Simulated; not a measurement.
CsICl₂ in space group R-3m (No. 166; Cs on 3a, I on 3b, Cl on 6c) at seven volumes, r²SCAN (plane waves, PAW), shape and atoms relaxed at each. One row is withheld.

```
V (Å³/atom)  P (GPa)
-----------  -------
33.003          1.53
34.091          0.91
35.179          0.40
36.267          0.00
37.355         -0.33
38.443             ?
39.531         -0.81
```

Q: Fit the shown pressures and predict the withheld one.

A: Third-order Birch–Murnaghan: P = (3/2)B₀(x^(7/2) − x^(5/2))[1 + (3/4)(B′ − 4)(x − 1)] with x = (V₀/V)^(2/3). Least squares on the six rows gives V₀ = 36.259 Å³/atom, B₀ = 12.21 GPa, B′ = 6.11. At V = 38.443, x = 0.9618 and P = -0.60 GPa. The run itself gave -0.59 GPa.

The first step of the workflow began from a Materials Project structure, measured or hypothetical; the Crystallography Open Database files this formula in space group No. 166, but the cells were not matched. Whether it is the stable phase at ambient conditions was not checked. The r²SCAN relaxation kept the symmetry of its start; whether a distortion lowers the energy is not shown. Scalar-relativistic: spin–orbit coupling is off unless named, which matters more the heavier the elements.

Potentials: the later of the program's two PAW sets.
